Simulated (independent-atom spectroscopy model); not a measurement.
## X-ray reflectivity of MgF₂ / Rh / HfN / Al / Si

Simulated: specular X-ray reflectivity by Parratt recursion with Névot-Croce roughness and Henke factors; no beam divergence or background; θ is the grazing angle of incidence, not 2θ. Photon energy 8047.8 eV; layers from the top.

```tsv
layer	density (g/cm³)	thickness (nm)	roughness of its top (nm)
MgF₂	2.84	24.5	0.81
Rh	10.66	6.43	0.21
HfN	12.39	2.29	0.76
Al	2.34	9.97	0.48
Si	2.33	substrate	0.49
```

```
θ (°)  log₁₀ R
 0.07     0.00
 0.09     0.00
 0.11     0.00
 0.13    -0.01
 0.15    -0.01
 0.17    -0.01
 0.19    -0.01
 0.21    -0.01
 0.23    -0.02
 0.25    -0.04
 0.27    -0.12
 0.29    -0.21
 0.31    -0.12
 0.33    -0.11
 0.35    -0.14
 0.37    -0.23
 0.39    -0.30
 0.41    -0.31
 0.43    -0.31
 0.45    -0.35
 0.47    -0.45
 0.49    -0.62
 0.51    -0.81
 0.53    -0.93
 0.55    -1.00
 0.57    -1.11
 0.59    -1.33
 0.61    -1.70
 0.63    -2.32
 0.65    -3.54
 0.67    -4.16
 0.69    -3.68
 0.71    -2.99
 0.73    -2.40
 0.75    -2.07
 0.77    -1.91
 0.79    -1.87
 0.81    -1.93
 0.83    -2.03
 0.85    -2.11
 0.87    -2.11
 0.89    -2.07
 0.91    -2.07
 0.93    -2.13
 0.95    -2.26
 0.97    -2.48
 0.99    -2.73
 1.01    -2.95
 1.03    -3.06
 1.05    -3.18
```

The reflectivity stays below one half from 0.39° on. Away from its ends the grid shows 3 minima deeper than 0.02 in log₁₀ R, and log₁₀ R is -3.2 at 1.05°.
